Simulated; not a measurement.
How far is this Si₅Ge from the hull?

The calculation used an electronic-structure code, DFT PBE, scalar-relativistic, plane waves, PAW. Settings: cutoff 420 eV, Γ-centred meshes spaced at most about 0.3 Å⁻¹, and about 0.25 Å⁻¹ or finer for metals (2π included), Gaussian smearing. No spin polarisation.

Formation energies are uncorrected and refer to the elements' standard structures at the same level.

Temperature and zero-point effects are left out.

The competitors are the elements and 3 reference phases of this chemical system (from databases or known types: Si7Ge, SiGe, SiGe2), relaxed at the same level; other known phases may be missing.

The candidate was reached from: Si and Ge ordered on fcc sites, changed on relaxing.

```cif
data_structure
_symmetry_space_group_name_H-M 'Immm'
_symmetry_Int_Tables_number 71
_cell_length_a 4.6126
_cell_length_b 4.9958
_cell_length_c 8.2221
_cell_angle_alpha 90.000
_cell_angle_beta 90.000
_cell_angle_gamma 90.000
_cell_volume 189.47
loop_
_atom_site_label
_atom_site_type_symbol
_atom_site_symmetry_multiplicity
_atom_site_Wyckoff_symbol
_atom_site_fract_x
_atom_site_fract_y
_atom_site_fract_z
_atom_site_occupancy
Si1 Si 4 i 0.50000 0.50000 0.68063 1
Si2 Si 4 j 0.50000 0.00000 0.65804 1
Si3 Si 2 c 0.50000 0.50000 0.00000 1
Ge1 Ge 2 b 0.50000 0.00000 0.00000 1
```

**Question.** Is it stable, and against what?

**Answer.** Not stable. Its formation energy is 0.324 eV/atom. The lowest competing mixture at this composition is this:

```
phase  space group   source  share of atoms  ΔE_f (eV/atom)
   Si            -  element          0.8333         -0.0007
   Ge            -  element          0.1667         -0.0032
```

The lowest database cells of Si (-0.0007) and Ge (-0.0032) lie slightly below the reference, hence the non-zero entries.

The mixture lies at -0.001 eV/atom, and the candidate lies 0.33 eV/atom above it (0.32 eV/atom from unrounded values). The candidate matches no cell in the subsets of the Crystallography Open Database and the Materials Project at hand. The margin is far too high for a likely synthesis.
